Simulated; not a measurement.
Q: RuS2 in space group Pa-3 (No. 205; Ru on 4a, S on 8c) is relaxed with DFT-PBE with PAW potentials. What lattice parameters of the conventional cell result?

A: a = 5.649 Å.

Q: Give the free coordinates with the occupied sites.

A: In one choice of origin and axes:

| atom | site | symmetry | x | y | z |
|---|---|---|---|---|---|
| Ru | 4a | .-3. | 0.0000 | 0.0000 | 0.0000 |
| S | 8c | .3. | 0.3867 | 0.3867 | 0.3867 |

Q: Is it a metal or does it have a gap at this level?

A: A gap of 0.57 eV, indirect.

The cell was relaxed with PBE under the symmetry of its start. No spin polarisation was allowed. Spin–orbit coupling is left out wherever it is not named.

Potentials: the later of the program's two PAW sets.
